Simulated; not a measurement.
An input:

Input:
```yaml
crystal:
  lattice:
    - [0.0, 2.440833269, 2.440833269]
    - [2.440833269, 0.0, 2.440833269]
    - [2.440833269, 2.440833269, 0.0]
  atoms:
    - { symbol: Pb, position: [0.0, 0.0, 0.0] }
kpoints:
  mp_grid: { grid: [14, 14, 14] }
  band_path:
    path:
      - [[0.0, 0.0, 0.0], [0.5, 0.0, 0.5], [0.625, 0.25, 0.625]]  # Γ-X-U
      - [[0.375, 0.375, 0.75], [0.0, 0.0, 0.0], [0.5, 0.5, 0.5], [0.5, 0.25, 0.75], [0.5, 0.0, 0.5]]  # K-Γ-L-W-X
    npoints: 18
basis: { xc_grid: 2 }
hamiltonian:
  xc: lda
  pseudopotentials: { paw: { folder: ./paw }, kind: paw }
scf:
  n_extra_bands: 8
  convergence: { dr2_threshold: 0.0000000001 }
  occupations: { method: gaussian, width: 0.1 }
checkpoint: { write: metal.run }
output:
  forces: true
  stress: true
  eigenvalues: true
  cutoff_correction: 700 eV
  dos:
    e_range: [-15.0, 12.0]
    de: 0.05
    nscf_kmesh: { grid: [22, 22, 22] }
    projected: { site_lists: { cell: [Pb] } }
```

How many symmetry operations and irreducible k-points will the run report?

48 operations, 104 of 2744 k-points.

With a cutoff of 420 eV, how many plane waves at Γ?

537.

It took around 10 core-seconds (rough) on shared server cores.

Space group Fm-3m (fcc (Cu type)). The LDA relaxation kept the symmetry of its start. Scalar-relativistic: spin–orbit coupling is off unless named, which matters more the heavier the elements.

Potentials: the earlier of the program's two PAW sets. The files were generated under PBE; for other functionals the program regenerates the frozen cores, and for LDA and PBEsol the local potential too.

The program is a plane-wave DFT code.
